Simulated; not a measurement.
Sc (diamond, Fd-3m) under volume change, DFT-PBE with PAW potentials, scaled uniformly.

```csv
V (Å³/atom),E − E(relaxed) (meV/atom),P (GPa)
31.032,10.4,1.27
32.055,4.1,0.72
33.078,0.9,0.30
34.101,0.0,0.00
35.124,0.7,-0.22
36.147,2.8,-0.43
37.170,6.2,-0.64
```

Question: What does a third-order Birch–Murnaghan fit give for V₀, B₀ and B′?

Answer: V₀ = 34.11 Å³/atom, B₀ = 9.6 GPa, B′ = 7.0.

The start of the workflow was typed in or built on a structure type; neither database checked (COD, Materials Project) lists it. It is not the phase usual at ambient conditions (space group No. 194). Symmetry was held in the PBE relaxation; its stability against distortions is not shown here. No spin polarisation was allowed.

Potentials: the earlier of the program's two PAW sets.
